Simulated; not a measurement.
The relaxed structure here is a generated cell of HfN: the first start was made by placing the elements on the sites of a structure type, and the end was not matched to a known phase here, so it may be hypothetical. Known forms of HfN include space group No. 225.

A relaxed structure of HfN. Calculation: PBE (plane waves to 420 eV, PAW, scalar-relativistic).

```xyz
12
Lattice="3.1053 0.0000 0.0000 0.0000 9.0427 0.0000 0.0000 0.0000 5.7987" Properties=species:S:1:pos:R:3 pbc="T T T"
Hf     1.5526     2.1404     5.6948
Hf     1.5526     6.9023     2.7954
Hf     1.5526     4.9681     5.0076
Hf     1.5526     8.2280     0.2116
Hf     1.5526     4.0746     2.1083
Hf     1.5526     0.8147     3.1110
N      1.5526     2.8848     3.7841
N      1.5526     6.1578     0.8847
N      0.0000     5.4145     3.4209
N      0.0000     0.5877     5.0376
N      0.0000     3.6282     0.5216
N      0.0000     8.4549     2.1382
```

Find the space group and the Wyckoff positions (tolerance 0.01 Å).

Space group Pmc2₁ (No. 26); a = 3.1053 Å, b = 9.0427 Å, c = 5.7987 Å, α = β = γ = 90.00°

```csv
atom,site,symmetry,x,y,z
Hf,2b,m..,0.5000,0.2367,0.9821
Hf,2b,m..,0.5000,0.4506,0.3636
Hf,2b,m..,0.5000,0.0901,0.5365
N,2b,m..,0.5000,0.6810,0.1526
N,2a,m..,0.0000,0.4012,0.0899
N,2a,m..,0.0000,0.0650,0.8687
```

Give the shortest distances between elements (the closest pairs, up to four, under 3.6 Å).

Hf–N 2.05 Å; Hf–Hf 2.90 Å; N–N 2.99 Å.

| Item | Value |
|---|---|
| Volume per atom | 13.57 Å³ |
| Band gap | no gap (metallic) |
| Density of states at the Fermi level | about 0.38 states/eV/atom (0.05 eV Fermi–Dirac broadening, 15×5×8 k-mesh) |

No spin polarisation in the result.

It was reached from a disturbed copy of a P6/mmm (No. 191) cell, against which it lies -0.63 eV/atom.
